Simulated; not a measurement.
The runs began from a structure in Materials Project; this end point is another cell, not compared with measured phases.

The end point of a relaxation of In2Ag. Space group C2 (No. 5). These are PBEsol (plane waves to 420 eV, PAW, scalar-relativistic) values and carry that method's errors.

Space group C2 (No. 5); a = 5.496 Å, b = 9.762 Å, c = 5.434 Å, α = γ = 90.00°, β = 112.12°

```tsv
atom	site	symmetry	x	y	z
Ag	2b	2	0.5000	0.1533	0.5000
In	2b	2	0.5000	0.8457	0.5000
In	4c	1	0.1847	0.0029	0.7787
Ag	2a	2	0.0000	0.2342	0.0000
In	2a	2	0.0000	0.7611	0.0000
```
(The calculation used a cell of 6 atoms; values per cell refer to that cell.)

```yaml
volume_per_atom: 22.51 Å³
band_gap: no gap (metallic)
Density of states at the Fermi level: about 0.33 states/eV/atom (0.05 eV Fermi–Dirac broadening, 10×10×9 k-mesh)
shortest_distances: Ag–In 2.76 Å; In–In 2.94 Å; Ag–Ag 3.15 Å
k-mesh: 10×10×9
```

Band energies at high-symmetry points (eV from the Fermi level; labels of this space group; no spin-orbit coupling), from −5 eV up to 5.0 eV:

```tsv
point	energies
Γ	-4.94 -4.83 -4.51 -4.47 -4.45 -3.32 -2.63 -2.22 -1.80 -1.61 -0.88 0.09 0.45 0.70 1.22 1.27 2.44 4.26 4.52
Y	-4.75 -4.55 -4.45 -4.45 -4.44 -3.52 -2.24 -1.55 -1.26 -1.20 0.16 0.25 0.77 4.10 4.38 4.52 4.89
M	-4.94 -4.87 -4.75 -4.49 -4.32 -4.10 -4.06 -3.12 -2.81 1.01 1.81 2.76 3.50 3.83 4.27 4.54
A	-4.78 -4.77 -4.72 -4.37 -4.28 -2.60 -1.83 -1.47 -1.26 -0.69 -0.19 0.22 0.81 2.81 3.15 3.21 3.87
L2	-4.99 -4.76 -4.60 -4.50 -4.40 -4.31 -3.08 -2.88 -2.36 -0.77 -0.34 2.76 3.66 3.88 4.06 4.39
V2	-4.66 -4.56 -4.41 -4.27 -3.64 -2.94 -2.51 -2.17 0.60 0.80 1.85 2.28 3.10 3.85 4.35 4.85
```

The run was done without spin polarisation.

The run could not lose the symmetry of its start.

It was reached by swapping one In with one Ag, then relaxing, in the 6-atom I4/mcm (No. 140) cell (AFLOW prototype A2B_tI12_140_h_a (C16, as in Al2Cu)), against which it lies +0.12 eV/atom.
